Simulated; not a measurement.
MgH₂:
```
MgH2
1.0
    4.48560     0.00000     0.00000
    0.00000     4.48560     0.00000
    0.00000     0.00000     2.99954
Mg H
2 4
Direct
  0.50000   0.50000   0.50000
  0.00000   0.00000   0.00000
  0.69559   0.69559   0.00000
  0.30441   0.30441   0.00000
  0.80441   0.19559   0.50000
  0.19559   0.80441   0.50000
```

Relaxed with HSE06. Special points in fractions of this cell's reciprocal vectors: Γ (0.000, 0.000, 0.000); X (0.000, 0.500, 0.000); M (0.500, 0.500, 0.000); Z (0.000, 0.000, 0.500); R (0.000, 0.500, 0.500); A (0.500, 0.500, 0.500).

Question: List the band energies nearest the valence-band maximum at these points for HSE06 in a plane-wave PAW code.

Answer: In eV from the valence-band maximum; about four levels below and three above (degenerate sets whole), none deeper than 8.9 eV; points with the same levels are listed once.

```tsv
k	below	above
Γ	-7.17 -1.62 -1.62 -0.42	5.73 6.24 10.57 10.57
X	-5.34 -5.34 -0.57 -0.57	6.50 6.50 11.48 11.48
M	-4.12 -4.12 -3.02 -3.02	10.53 10.53 10.56 10.56
Z	-3.32 -3.32 -0.11 -0.11	7.68 7.68 8.05 8.05
R	-2.52 -2.52 -1.16 -1.16	6.33 6.33 8.07 8.07
A	-2.09 -2.09 -1.07 -1.07	5.03 5.03 5.22 5.22
```

Space group P4_2/mnm (rutile). The HSE06 relaxation kept the symmetry of its start. The hybrid was solved on a coarse mesh, the path and, where they were found, the r²SCAN edge points; its band edges are the extreme levels among these.

Potentials: the later of the program's two PAW sets.
